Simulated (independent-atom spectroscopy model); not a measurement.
Calculated: specular X-ray reflectivity by Parratt recursion with Névot-Croce roughness and Henke factors; no beam divergence or background; θ is the grazing angle of incidence, not 2θ. Photon energy 8047.8 eV (λ = 1.5406 Å).

**Question.** A film of NiO lies on SiO₂ (density 2.2 g/cm³, roughness 0.48 nm). What thickness, density and surface roughness give this curve?

```
θ (°)  log₁₀ R
  0.1     0.00
 0.15    -0.01
  0.2    -0.01
 0.25    -0.02
  0.3    -0.06
 0.35    -0.18
  0.4    -0.68
 0.45    -2.38
  0.5    -1.54
 0.55    -1.48
  0.6    -1.84
 0.65    -2.76
  0.7    -3.11
 0.75    -2.45
  0.8    -2.41
 0.85    -2.69
  0.9    -3.43
 0.95    -4.57
    1    -3.35
 1.05    -3.16
  1.1    -3.29
 1.15    -3.75
  1.2    -4.98
 1.25    -4.36
  1.3    -3.90
 1.35    -3.87
  1.4    -4.10
 1.45    -4.66
  1.5    -5.21
 1.55    -4.70
  1.6    -4.49
 1.65    -4.56
  1.7    -4.84
 1.75    -5.28
  1.8    -5.37
 1.85    -5.15
  1.9    -5.09
 1.95    -5.21
    2    -5.46
 2.05    -5.71
  2.1    -5.72
 2.15    -5.65
  2.2    -5.67
 2.25    -5.81
  2.3    -5.99
 2.35    -6.13
  2.4    -6.16
 2.45    -6.17
  2.5    -6.24
 2.55    -6.36
```

**Answer.** The curve was made with thickness 15.2 nm, density 6.52 g/cm³ and roughness 0.86 nm. In a fit the fringe spacing fixes the thickness, the fringe contrast, and the critical angle where the film's is the higher one, the density, and the decay at high angle the roughness. Three successive clear minima on this grid, from 1.5° to 2.1°, give λ/(2Δsin θ) ≈ 15 nm without a refraction correction.
